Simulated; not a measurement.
Profile along the La–Se line in LaSe (rock salt)

LaSe (rock salt), conventional cell a = 6.107 Å, b = 6.107 Å, c = 6.107 Å, α = 90.00°, β = 90.00°, γ = 90.00°. The calculation uses the primitive cell of 2 atoms, to which meshes and values per cell refer.

Fields along a shortest La–Se line of a {100} plane (3.05 Å), from La to Se, interpolated on the slice's grid (step about 0.1 Å). These are PBE (plane waves to 420 eV, PAW, scalar-relativistic) values and carry that method's errors. k mesh 13×13×13. These are valence fields of a PAW run, semicore shells included where kept as valence: close to a nucleus they are smooth pseudo fields. LaSe is run without spin polarisation. LaSe was relaxed with its symmetry unable to fall.

| distance from La (Å) | valence electron density (e/Å³) | electron localisation function |
|---|---|---|
| 0.00 | 1.40 | x |
| 0.15 | 1.40 | x |
| 0.30 | 1.48 | x |
| 0.46 | 1.62 | x |
| 0.61 | 1.65 | 0.74 |
| 0.76 | 1.43 | 0.82 |
| 0.92 | 1.01 | 0.80 |
| 1.07 | 0.62 | 0.65 |
| 1.22 | 0.36 | 0.35 |
| 1.37 | 0.24 | 0.16 |
| 1.52 | 0.21 | 0.18 |
| 1.68 | 0.25 | 0.38 |
| 1.83 | 0.34 | 0.63 |
| 1.98 | 0.49 | 0.75 |
| 2.14 | 0.71 | 0.79 |
| 2.29 | 1.21 | 0.78 |
| 2.44 | 2.87 | 0.70 |
| 2.59 | 7.86 | x |
| 2.75 | 19.60 | x |
| 2.90 | 36.49 | x |
| 3.05 | 45.39 | x |

x: too close to a nucleus for the ELF to mean much.

Density on the La–Se line (3.05 Å) at its midpoint: 0.21 e/Å³. ELF at that point: 0.18.
